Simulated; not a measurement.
An input:

Input:
```yaml
crystal:
  lattice:
    - [2.4529740797, 0.0, 0.0]
    - [-1.2264870399, 2.1243378679, 0.0]
    - [0.0, 0.0, 3.5853946431]
  atoms:
    - { symbol: C, position: [0.3333333333, 0.6666666667, 0.0] }
    - { symbol: C, position: [0.6666666667, 0.3333333333, 0.0] }
kpoints:
  mp_grid: { grid: [19, 19, 11] }
  band_path:
    path:
      - [[0.0, 0.0, 0.0], [0.5, 0.0, 0.0], [0.3333333333, 0.3333333333, 0.0], [0.0, 0.0, 0.0], [0.0, 0.0, 0.5], [0.5, 0.0, 0.5], [0.3333333333, 0.3333333333, 0.5], [0.0, 0.0, 0.5]]  # Γ-M-K-Γ-A-L-H-A
      - [[0.5, 0.0, 0.5], [0.5, 0.0, 0.0]]  # L-M
      - [[0.3333333333, 0.3333333333, 0.5], [0.3333333333, 0.3333333333, 0.0]]  # H-K
    npoints: 12
hamiltonian:
  xc: r2scan
  dispersion: d4
  pseudopotentials: { kind: paw }
scf:
  n_extra_bands: 8
  convergence: { dr2_threshold: 0.0000000001 }
  occupations: { method: gaussian, width: 0.05 }
checkpoint: { write: metal.run }
output:
  forces: true
  stress: true
  eigenvalues: true
  cutoff_correction: 700 eV
  dos:
    e_range: [-15.0, 12.0]
    de: 0.05
    nscf_kmesh: { grid: [29, 29, 17] }
    projected: { site_lists: { cell: [C] } }
```

Problem. How many symmetry operations and irreducible k-points will the run report?

Solution. 24 operations, 240 of 3971 k-points.

Problem. With a cutoff of 500 eV, how many plane waves at Γ?

Solution. 475.

It took around 20 core-seconds (rough) on shared server cores.

Space group P6/mmm. The first step of the workflow began from a Materials Project structure, measured or hypothetical; the Crystallography Open Database copy checked does not list it. It is not the phase usual at ambient conditions (space group No. 194, 227). The cell was relaxed with r²SCAN+D4 under the symmetry of its start; whether a distortion lowers the energy is not shown.

Potentials: the later of the program's two PAW sets.

The program is a plane-wave DFT code.
